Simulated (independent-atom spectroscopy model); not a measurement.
## X-ray reflectivity of GaP / WO₃ / Pt / Sc / SiO₂

Model calculation of the specular X-ray reflectivity by Parratt recursion with Névot-Croce roughness and Henke factors; no beam divergence or background; θ is the grazing angle of incidence, not 2θ. Photon energy 8047.8 eV; layers from the top.

| layer | density (g/cm³) | thickness (nm) | roughness of its top (nm) |
| --- | --- | --- | --- |
| GaP | 3.54 | 43 | 0.24 |
| WO₃ | 6.94 | 43.7 | 0.13 |
| Pt | 20.13 | 50.7 | 0.31 |
| Sc | 2.61 | 12.8 | 0.42 |
| SiO₂ | 2.2 | substrate | 0.62 |

```csv
θ (°),log₁₀ R
0.06,-0.01
0.07,-0.01
0.08,-0.01
0.09,-0.01
0.1,-0.01
0.11,-0.01
0.12,-0.01
0.13,-0.01
0.14,-0.02
0.15,-0.02
0.16,-0.02
0.17,-0.02
0.18,-0.02
0.19,-0.03
0.2,-0.03
0.21,-0.03
0.22,-0.04
0.23,-0.05
0.24,-0.06
0.25,-0.08
0.26,-0.17
0.27,-0.92
0.28,-0.36
0.29,-0.22
0.3,-0.36
0.31,-0.82
0.32,-0.52
0.33,-0.34
0.34,-0.41
0.35,-0.81
0.36,-1.16
0.37,-1.25
0.38,-1.01
0.39,-1.97
0.4,-0.95
0.41,-0.64
0.42,-0.87
0.43,-1.43
0.44,-1.03
0.45,-1.05
```

The reflectivity stays below one half from 0.3° on. Away from its ends the grid shows 5 minima deeper than 0.02 in log₁₀ R, and log₁₀ R is -1.1 at 0.45°. Above the critical angle this step would barely resolve the fastest fringes.
